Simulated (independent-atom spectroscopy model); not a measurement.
## CsScS₂O₈: ion backscattering

Material: CsScS₂O₈, density 2.905 g/cm³ (from a DFT-relaxed cell). Simulated ion backscattering from a thin film (Rutherford cross sections with L'Ecuyer screening, mean atomic weights, no energy loss or resonances); ideal resolution, and atoms about as light as the ion give no peak.

Conditions: 2 MeV ⁷Li ions, scattering angle 120°.

```
energy (keV)  assignment  relative intensity  kinematic factor  cross section (b/sr)
         481           O                13.5            0.2407                 0.259
        1025           S                16.3            0.5124                  1.25
        1247          Sc                14.4            0.6234                  2.21
        1707          Cs               100.0            0.8534                  15.4
```

Q: How do the shares of the listed intensity compare with the atomic fractions?

A: Cs: 69.4 % of the intensity, 8.3 % of the atoms; S: 11.3 % of the intensity, 16.7 % of the atoms; Sc: 10.0 % of the intensity, 8.3 % of the atoms; O: 9.3 % of the intensity, 66.7 % of the atoms. The Rutherford cross section grows roughly as Z².
